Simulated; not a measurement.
**La4S7**

Method: r²SCAN, scalar-relativistic; no spin polarisation; PAW, 500 eV, 6×6×6 k-mesh, Gaussian smearing of 0.05 eV; PAW files: the program's generated set soft_2.

```
La S
1.0
    -2.87424    2.87424    8.14995
     2.87424   -2.87424    8.14995
     2.87424    2.87424   -8.14995
La S
4 7
Direct
  0.10894 0.61866 0.00000
  0.61866 0.10894 0.00000
  0.38134 0.38134 0.49028
  0.89106 0.89106 0.50972
  0.43930 0.92277 0.00000
  0.92277 0.43930 0.00000
  0.07723 0.07723 0.51653
  0.56070 0.56070 0.48347
  0.50000 0.00000 0.50000
  0.00000 0.50000 0.50000
  0.00000 0.00000 0.00000
```

The chain of runs began from a structure of the Materials Project database, expanded in volume; all values here are this work's own. Such entries can be computed or ordered models and not known phases.

The cell has space group I-42m (read at 0.01 Å). In it the stress is 0.01, 0.01, -0.02, 0.00, 0.00, 0.00 GPa and the largest force component 0.002 eV/Å. Each change below starts from this cell, without further relaxation. Stress is in GPa, positive in compression, in the order xx, yy, zz, yz, xz, xy; energies are counted from the cell above and are free energies with the smearing's entropy, which match forces and stress in a metal.

Task: What happens when atom 10 (S) is moved by 0.02 Å along z?

Result: The energy changes by 1.4 meV per cell, and the force on it along the shift is -0.141 eV/Å (−F/u = 7.07 eV/Å²). Stress: 0.01, 0.01, -0.01, 0.00, 0.00, -0.01.
```
atom  Fx (eV/Å)      Fy      Fz
 La1     -0.008  -0.007   0.016
 La2      0.008   0.007   0.016
 La3     -0.007   0.009   0.016
 La4      0.007  -0.009   0.016
  S5      0.005   0.001   0.015
  S6     -0.005  -0.001   0.015
  S7      0.002  -0.004   0.018
  S8     -0.002   0.004   0.018
  S9      0.000   0.000  -0.008
 S10      0.000   0.000  -0.141
 S11      0.000   0.000   0.021
```
In a harmonic crystal the energy would rise by −½F·u = ½ × 7.07 × 0.02² eV = 1.4 meV, which matches.

Task: What stress follows from an engineering strain of 2 % in xz, atoms carried along?

Result: 0.03, 0.02, 0.03, 0.00, -0.80, 0.00 GPa; the energy changes by 13.5 meV per cell.
```tsv
atom	Fx (eV/Å)	Fy	Fz
La1	0.002	0.010	0.026
La2	0.005	0.006	-0.034
La3	-0.002	0.010	-0.026
La4	-0.005	0.006	0.034
S5	-0.006	-0.016	0.011
S6	-0.010	-0.013	-0.012
S7	0.006	-0.016	-0.011
S8	0.010	-0.013	0.012
S9	0.000	-0.032	0.000
S10	0.000	-0.012	0.000
S11	0.000	0.070	0.000
```
The change of the stress over the strain gives a clamped-atom stiffness of about 40 GPa for this component.
In a harmonic crystal the energy would rise by V(½Cε² − σ₀ε), with σ₀ the stress of the unstrained cell, = 13.5 meV, which matches.

Task: All atoms and the cell are disturbed at random:
```xyz
11
Lattice="-2.9162 2.8424 8.2010 2.7734 -2.8634 8.1580 2.9514 2.8987 -8.2084" Properties=species:S:1:pos:R:3 pbc="T T T"
La    1.3609   -1.4940    5.9132
La   -1.4558    1.4737    5.9587
La    1.3806    1.4039    2.1872
La    1.3558    1.3882   10.4039
S     1.2609   -1.3325   11.0964
S    -1.4555    1.3484   11.1640
S     1.5291    1.4771   -2.9430
S     1.3678    1.4120    5.2235
S     0.0242    2.8792    0.0416
S     2.8428    0.0431   -0.0271
S     0.0012    0.0025   -0.0279
```
Give the energy change, the stress and the forces.

Result: 127.5 meV per cell; stress 0.84, 0.73, -0.43, 0.09, 0.63, -0.58 GPa.
```
atom  Fx (eV/Å)      Fy      Fz
 La1      0.419   0.313   0.270
 La2     -0.316  -0.258   0.115
 La3     -0.022  -0.093   0.162
 La4      0.189   0.673  -0.181
  S5      0.072  -0.538   0.217
  S6     -0.160   0.087  -0.049
  S7     -0.168   0.218  -0.224
  S8     -0.038  -0.205  -0.184
  S9     -0.026   0.010  -0.439
 S10      0.145  -0.117   0.022
 S11     -0.095  -0.090   0.291
```

Scalar-relativistic only: spin–orbit splittings of the heavy atoms' levels are missing.

Run times: 4 timed runs behind this (r2SCAN single point; inputs of 11 atoms) needed 58 s to 3 min of wall time each, on 4 threads of Arm Neoverse V1. Launch command: `dft run input.yaml --threads 4 --pin off --max-ram 8192MiB --backend cpu --events-out ev --progress --plain --runs-dir out`. The hosts were shared with other jobs. The program was a development build.
